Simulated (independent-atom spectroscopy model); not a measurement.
**SrV₂P₄O₁₄: ion backscattering**

Material: SrV₂P₄O₁₄, density 3.276 g/cm³ (from a DFT-relaxed cell). Calculated for a thin film: kinematic factor at the mean atomic weight, Rutherford cross section in the laboratory frame with L'Ecuyer screening, area = atoms × cross section. Energy loss, isotope splitting and nuclear resonances are left out, resolution is ideal, and atoms about as light as the ion give no peak.

Conditions: 1.5 MeV ⁴He ions, scattering angle 170°.

```
energy (keV)  assignment  relative intensity  kinematic factor  cross section (b/sr)
         544           O                55.3            0.3625                 0.132
         895           P                60.9            0.5970                 0.508
        1097           V                73.0            0.7316                  1.22
        1251          Sr               100.0            0.8340                  3.33
```

Q: How do the shares of the listed intensity compare with the atomic fractions?

A: Sr: 34.6 % of the intensity, 4.8 % of the atoms; V: 25.2 % of the intensity, 9.5 % of the atoms; P: 21.1 % of the intensity, 19.0 % of the atoms; O: 19.1 % of the intensity, 66.7 % of the atoms. The Rutherford cross section grows roughly as Z².
